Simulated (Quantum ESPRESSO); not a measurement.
**Quadrupole interaction in RbAlH$_{4}$**

```yaml
crystal:
  lattice:
    - [9.34242, 0.00000, 0.00000]
    - [0.00000, 5.81072, 0.00000]
    - [0.00000, 0.00000, 7.56195]
  atoms:
    - { symbol: Rb, position: [0.18130, 0.25000, 0.65968] }
    - { symbol: Rb, position: [0.81870, 0.75000, 0.34032] }
    - { symbol: Rb, position: [0.31870, 0.75000, 0.15968] }
    - { symbol: Rb, position: [0.68130, 0.25000, 0.84032] }
    - { symbol: Al, position: [0.06181, 0.25000, 0.18635] }
    - { symbol: Al, position: [0.93819, 0.75000, 0.81365] }
    - { symbol: Al, position: [0.43819, 0.75000, 0.68635] }
    - { symbol: Al, position: [0.56181, 0.25000, 0.31365] }
    - { symbol: H, position: [0.08012, 0.02397, 0.31168] }
    - { symbol: H, position: [0.91988, 0.97603, 0.68832] }
    - { symbol: H, position: [0.41988, 0.97603, 0.81168] }
    - { symbol: H, position: [0.58012, 0.02397, 0.18832] }
    - { symbol: H, position: [0.58012, 0.47603, 0.18832] }
    - { symbol: H, position: [0.41988, 0.52397, 0.81168] }
    - { symbol: H, position: [0.91988, 0.52397, 0.68832] }
    - { symbol: H, position: [0.08012, 0.47603, 0.31168] }
    - { symbol: H, position: [0.18882, 0.25000, 0.04001] }
    - { symbol: H, position: [0.81118, 0.75000, 0.95999] }
    - { symbol: H, position: [0.31118, 0.75000, 0.54001] }
    - { symbol: H, position: [0.68882, 0.25000, 0.45999] }
    - { symbol: H, position: [0.40263, 0.25000, 0.39926] }
    - { symbol: H, position: [0.59737, 0.75000, 0.60074] }
    - { symbol: H, position: [0.09737, 0.75000, 0.89926] }
    - { symbol: H, position: [0.90263, 0.25000, 0.10074] }
```
The geometry is a computed Materials Project entry, not a measured one. It is RbAlH4 in Pnma; whether this form has been observed was not checked. Stability against distortions was not tested.

Convention: |Vzz| is the largest principal value, η_Q = (Vxx − Vyy)/Vzz, |C_Q| = |eQVzz/h|. Cores are frozen. Against all-electron runs on small test molecules, this scheme's |Vzz| missed by −7 % on Al, −3 to +1 % on H. Rb had no test against all-electron runs.

Quadrupole moments taken as inputs (sizes, barn, from the tables of PySCF and pymatgen): ⁸⁵Rb 0.276, ²⁷Al 0.1466, ²H 0.00286.

Q: What do the calculations give at each independent site (field gradients by the PAW reconstruction of the field gradient on a scalar-relativistic PBE ground state (a modified build of Quantum ESPRESSO, JTH datasets), 30 Ha, k-mesh 3×4×3 through Γ)?

A: 
```json
[
 {"site": "Rb (atoms 1, 2, 3, 4)", "site symmetry": "m", "Vzz (a.u.)": "0.123", "η_Q": "0.61", "∣C_Q∣ (MHz)": "7.99 (⁸⁵Rb)"},
 {"site": "Al (atoms 5, 6, 7, 8)", "site symmetry": "m", "Vzz (a.u.)": "-0.055", "η_Q": "0.19", "∣C_Q∣ (MHz)": "1.90 (²⁷Al)"},
 {"site": "H1 (atoms 9, 10, 11, 12, 13, 14, …)", "site symmetry": "1", "Vzz (a.u.)": "0.089", "η_Q": "0.02", "∣C_Q∣ (MHz)": "0.060 (²H)"},
 {"site": "H2 (atoms 17, 18, 19, 20)", "site symmetry": "m", "Vzz (a.u.)": "0.095", "η_Q": "0.02", "∣C_Q∣ (MHz)": "0.064 (²H)"},
 {"site": "H3 (atoms 21, 22, 23, 24)", "site symmetry": "m", "Vzz (a.u.)": "0.100", "η_Q": "0.01", "∣C_Q∣ (MHz)": "0.067 (²H)"}
]
```
